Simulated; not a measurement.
In DFT-PBEsol with PAW potentials, ZrMo in the rock salt structure (Fm-3m) relaxes to a = 5.422 Å. Mo has 6 nearest neighbours from 2.71 Å (octahedral); Zr has 6 nearest neighbours from 2.71 Å (octahedral). Against the elements it lies at 1.01 eV/atom, with no fitted shifts.

Electronic character: metallic (no gap). Gap from PBEsol with spin–orbit coupling: none (metallic).

An equation-of-state fit gives a bulk modulus of 1260 kbar. The relaxed-ion elastic constants in GPa are C11 = 281, C12 = 45.4, C44 = -109. The highest mode at Γ lies at 236 cm^-1.

The start of the workflow was typed in or built on a structure type; neither database checked (COD, Materials Project) lists it. Whether it is the stable phase at ambient conditions was not checked. Symmetry was held in the PBEsol relaxation. At this level the phase is mechanically unstable. The run is not spin-polarised. Its formation energy is positive at this level, so the cell may be metastable or incomplete. As this level gives no gap, shear constants depend on the k-mesh and smearing (Fermi–Dirac, 0.1 eV here). As this level gives no gap, phonon frequencies hold no LO–TO term and depend on the k-mesh and smearing (Fermi–Dirac, 0.1 eV here). The references are the lowest solids computed at this level, not always the standard phases. Scalar-relativistic: spin–orbit coupling is off unless named, which matters more the heavier the elements.

Potentials: the earlier of the program's two PAW sets. The files were generated under PBE; for other functionals the program regenerates the frozen cores, and for LDA and PBEsol the local potential too.
